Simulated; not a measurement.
Ba (simple hexagonal, P6/mmm) at seven volumes, r²SCAN (plane waves, PAW), shape and atoms relaxed at each. One row is withheld.

| V (Å³/atom) | P (GPa) |
|---|---|
| 56.471 | 0.78 |
| 58.333 | 0.50 |
| 60.195 | ? |
| 62.056 | 0.00 |
| 63.918 | -0.22 |
| 65.780 | -0.43 |
| 67.641 | -0.61 |

Task: Fit the shown pressures and predict the withheld one.

Result: P = (3/2)B₀(x^(7/2) − x^(5/2))[1 + (3/4)(B′ − 4)(x − 1)] with x = (V₀/V)^(2/3). Least squares on the six rows gives V₀ = 62.053 Å³/atom, B₀ = 7.7 GPa, B′ = 1.73. At V = 60.195, x = 1.0205 and P = 0.24 GPa. The run itself gave 0.24 GPa.

The workflow started from an entry of the Crystallography Open Database (COD); the relaxed space group is not among those it files for this formula. It is not the phase usual at ambient conditions (space group No. 229). The r²SCAN relaxation began from an orthorhombic cell (Cmmm) and ended in this hexagonal one, which is best read as a hypothetical phase. At this level the phase is mechanically unstable. The volume moved by -24 % from the start of the relaxation. The volume fell by over 15 % from the filed cell, which may lack light atoms or belong to other conditions. Spin–orbit coupling is left out wherever it is not named.

Potentials: the later of the program's two PAW sets.
